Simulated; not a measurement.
LaNiO3 in space group R-3c (No. 167; La on 6a, Ni on 6b, O on 18e) under volume change, the unnamed program at the PBEsol level (PAW), shape and atoms relaxed at each volume.

```json
[
 {"V (Å³/atom)": "9.945", "E − E(relaxed) (meV/atom)": "62.5", "P (GPa)": "22.15"},
 {"V (Å³/atom)": "10.273", "E − E(relaxed) (meV/atom)": "26.2", "P (GPa)": "13.59"},
 {"V (Å³/atom)": "10.601", "E − E(relaxed) (meV/atom)": "6.2", "P (GPa)": "6.27"},
 {"V (Å³/atom)": "10.929", "E − E(relaxed) (meV/atom)": "0.0", "P (GPa)": "0.00"},
 {"V (Å³/atom)": "11.256", "E − E(relaxed) (meV/atom)": "5.6", "P (GPa)": "-5.24"},
 {"V (Å³/atom)": "11.584", "E − E(relaxed) (meV/atom)": "21.1", "P (GPa)": "-9.79"},
 {"V (Å³/atom)": "11.912", "E − E(relaxed) (meV/atom)": "45.0", "P (GPa)": "-13.56"}
]
```

Q: What does a third-order Birch–Murnaghan fit give for V₀, B₀ and B′?

A: V₀ = 10.93 Å³/atom, B₀ = 191 GPa, B′ = 4.4.

The first step of the workflow began from a Materials Project structure, measured or hypothetical; the Crystallography Open Database files this formula in space group No. 167, but the cells were not matched. Whether it is the stable phase at ambient conditions was not checked. The PBEsol relaxation kept the symmetry of its start; of distortions, only those at the zone centre were tested. The workflow began spin-polarised and lost its moments. No Hubbard U is applied. Scalar-relativistic: spin–orbit coupling is off unless named, which matters more the heavier the elements.

Potentials: the later of the program's two PAW sets.
